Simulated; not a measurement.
CaO:
```yaml
crystal:
  lattice:
    - [0.00000, 2.58984, 2.58984]
    - [2.58984, 0.00000, 2.58984]
    - [2.58984, 2.58984, 0.00000]
  atoms:
    - { symbol: Ca, position: [0.00000, 0.00000, 0.00000] }
    - { symbol: O, position: [0.25000, 0.25000, 0.25000] }
```

x, y and z are the axes in which the lattice vectors are written.

Task: Give the high-frequency dielectric tensor and the Born effective charge tensors of the independent atoms from DFPT, PBEsol in a plane-wave PAW code.

Result: 
ε∞:
```
3.34  0.00  0.00
0.00  3.34  0.00
0.00  0.00  3.34
```
Z* of atom 1 (Ca), rows: field, columns: displacement, in e:
```
2.09  0.00  0.00
0.00  2.09  0.00
0.00  0.00  2.09
```
Z* of atom 2 (O), rows: field, columns: displacement, in e:
```
-2.09   0.00   0.00
 0.00  -2.09   0.00
 0.00   0.00  -2.09
```

Space group F-43m (zinc blende). The start of the workflow was typed in or built on a structure type; neither database checked (COD, Materials Project) lists it. It is not the phase usual at ambient conditions (space group No. 225). Symmetry was held in the PBEsol relaxation; phonons on a q-mesh show no instability.

Potentials: the later of the program's two PAW sets.
